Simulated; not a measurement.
W$_{2}$H$_{2}$NO$_{2}$:
```xyz
7
Lattice="2.7822 0.0000 0.0000 -1.3911 2.4094 0.0000 0.0000 0.0000 42.0000" Properties=species:S:1:pos:R:3 pbc="T T F"
H      0.0000     1.6063    17.0697
O      0.0000     1.6063    18.0419
W      1.3911     0.8031    19.5080
N      0.0000     0.0000    21.0000
W      0.0000     1.6063    22.4920
O      1.3911     0.8031    23.9581
H      1.3911     0.8031    24.9303
```
Free-standing layer in the xy plane with vacuum along z and no interaction between images.

Relaxed with r²SCAN+D4. Special points in fractions of this cell's reciprocal vectors: Γ (0.000, 0.000, 0.000); M (0.500, 0.000, 0.000); K (0.333, 0.333, 0.000).

Q: List the band energies nearest the Fermi level at these points for DFT-r²SCAN+D4 with PAW potentials.

A: In eV from the Fermi level; four levels below and two above (degenerate sets whole), none deeper than 8.9 eV; … stands for higher levels left out; points with the same levels are listed once.

```csv
k,below,above
Γ,-0.24 -0.22 -0.11 -0.11,1.72 1.72 …
M,-6.37 -5.43 -4.48 -3.32,1.91 2.10 …
K,-1.27 -0.72 -0.72 -0.35,1.63 1.63 …
```

Space group P-3m1 (M2XT2 MXene (fcc sites)-type). The layer was typed in or built on a layer type; whether it exists free-standing was not checked. The r²SCAN+D4 relaxation kept the symmetry of its start; whether a distortion lowers the energy is not shown. The workflow began spin-polarised and lost its moments. No Hubbard U is applied. Spin–orbit coupling is left out wherever it is not named.

Potentials: the later of the program's two PAW sets.
